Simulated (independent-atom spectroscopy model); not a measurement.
## X-ray reflectivity of In₂O₃ / CaF₂ / GaN

Calculated: specular X-ray reflectivity by Parratt recursion with Névot-Croce roughness and Henke factors; no beam divergence or background; θ is the grazing angle of incidence, not 2θ. Photon energy 6930.3 eV; layers from the top.

| layer | density (g/cm³) | thickness (nm) | roughness of its top (nm) |
| --- | --- | --- | --- |
| In₂O₃ | 6.85 | 2.68 | 0.89 |
| CaF₂ | 2.89 | 3.47 | 0.16 |
| GaN | 6.15 | substrate | 0.91 |

```
θ (°)  log₁₀ R
  0.1    -0.02
 0.15    -0.04
  0.2    -0.05
 0.25    -0.07
  0.3    -0.10
 0.35    -0.16
  0.4    -0.89
 0.45    -2.62
  0.5    -1.89
 0.55    -1.70
  0.6    -1.66
 0.65    -1.68
  0.7    -1.73
 0.75    -1.81
  0.8    -1.91
 0.85    -2.03
  0.9    -2.16
 0.95    -2.30
    1    -2.46
 1.05    -2.62
  1.1    -2.80
 1.15    -2.97
  1.2    -3.15
 1.25    -3.32
  1.3    -3.49
 1.35    -3.64
  1.4    -3.77
 1.45    -3.90
  1.5    -4.01
 1.55    -4.12
  1.6    -4.23
 1.65    -4.32
  1.7    -4.41
 1.75    -4.49
  1.8    -4.55
 1.85    -4.60
  1.9    -4.63
 1.95    -4.66
    2    -4.68
 2.05    -4.69
  2.1    -4.71
 2.15    -4.73
  2.2    -4.75
 2.25    -4.78
  2.3    -4.81
 2.35    -4.85
  2.4    -4.88
 2.45    -4.92
  2.5    -4.95
 2.55    -4.99
```

The reflectivity stays below one half from 0.4° on. Away from its ends the grid shows 1 minimum deeper than 0.02 in log₁₀ R, and log₁₀ R is -5.0 at 2.55°.
